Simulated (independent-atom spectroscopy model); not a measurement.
**X-ray reflectivity of InSb / Al₂O₃**

Simulated: specular X-ray reflectivity by Parratt recursion with Névot-Croce roughness and Henke factors; no beam divergence or background; θ is the grazing angle of incidence, not 2θ. Photon energy 6930.3 eV; layers from the top.

```
layer  density (g/cm³)  thickness (nm)  roughness of its top (nm)
 InSb             4.96            3.81                       0.49
Al₂O₃             3.95       substrate                       0.46
```

(θ (°), log₁₀ R): (0.100, -0.03), (0.150, -0.05), (0.200, -0.07), (0.250, -0.09), (0.300, -0.14), (0.350, -0.69), (0.400, -1.20), (0.450, -1.50), (0.500, -1.73), (0.550, -1.91), (0.600, -2.07), (0.650, -2.21), (0.700, -2.34), (0.750, -2.46), (0.800, -2.58), (0.850, -2.69), (0.900, -2.80), (0.950, -2.92), (1.000, -3.03), (1.050, -3.15), (1.100, -3.26), (1.150, -3.38), (1.200, -3.50), (1.250, -3.62), (1.300, -3.74), (1.350, -3.86), (1.400, -3.97), (1.450, -4.09), (1.500, -4.19), (1.550, -4.29), (1.600, -4.37), (1.650, -4.45), (1.700, -4.51), (1.750, -4.57), (1.800, -4.62), (1.850, -4.67), (1.900, -4.71), (1.950, -4.76), (2.000, -4.81), (2.050, -4.86), (2.100, -4.91), (2.150, -4.97), (2.200, -5.04), (2.250, -5.11), (2.300, -5.19), (2.350, -5.27), (2.400, -5.35), (2.450, -5.44), (2.500, -5.54), (2.550, -5.64)

The reflectivity stays below one half from 0.35° on. Away from its ends the grid shows no minima deeper than 0.02 in log₁₀ R, and log₁₀ R is -5.6 at 2.55°.
